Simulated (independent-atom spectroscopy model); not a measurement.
Peak areas are calculated for a homogeneous solid (computed cross sections, dipole angular factors, TPP-2M paths, tabulated binding energies of the elements, no chemical shifts). The TPP-2M gap parameter is set to 0, which shortens the paths if the solid is an insulator. At this photon energy non-dipole terms are ignored and TPP-2M is extrapolated. Listed are full shells bound by more than 14 eV, with kinetic energy above 150 eV and area above 1 % of the strongest (a doublet is listed only if both partners pass the cuts on binding and kinetic energy, and then whole if its stronger partner passes 1 %); Auger lines and the 2s levels of N, O and F are left out, and shallow levels are bands in real solids. Conditions: photon energy 5414.7 eV, 54.7° between source and analyser; density 8.776 g/cm³.

Task: Which composition gives this spectrum?

```csv
binding energy (eV),relative intensity
26.7,3.8
32.1,2.5
33.3,1.8
33.6,2.2
57.3,2.4
95.6,12.4
153.2,5.3
196.3,22.3
206.1,16.5
359.2,28.2
412.4,15.5
506.8,13.2
528.2,16.8
537.5,12.0
766.4,39.2
812.7,21.6
940.0,21.8
1589.0,98.9
1639.0,71.8
2024.0,92.2
2264.0,46.0
2491.0,32.1
4132.0,100.0
4380.0,47.5
4698.0,23.4
```

In this model the signal per atom, relative to the largest, is 0.989 for the peak at 1589.0, 1.00 for the peak at 4132.0.

A. LuSb
B. Lu₃Sb
C. Lu₂Sb
D. LuSb₂

Result: A. Assignments: 26.7 Lu 5p3/2, 32.1 Sb 4d5/2, 33.3 Sb 4d3/2, 33.6 Lu 5p1/2, 57.3 Lu 5s, 95.6 Sb 4p, 153.2 Sb 4s, 196.3 Lu 4d5/2, 206.1 Lu 4d3/2, 359.2 Lu 4p3/2, 412.4 Lu 4p1/2, 506.8 Lu 4s, 528.2 Sb 3d5/2, 537.5 Sb 3d3/2, 766.4 Sb 3p3/2, 812.7 Sb 3p1/2, 940.0 Sb 3s, 1589.0 Lu 3d5/2, 1639.0 Lu 3d3/2, 2024.0 Lu 3p3/2, 2264.0 Lu 3p1/2, 2491.0 Lu 3s, 4132.0 Sb 2p3/2, 4380.0 Sb 2p1/2, 4698.0 Sb 2s. Intensity over signal per atom gives Lu 98.9/0.989 ≈ 100, Sb 100.0/1.00 ≈ 100, in the ratio 1 : 1.
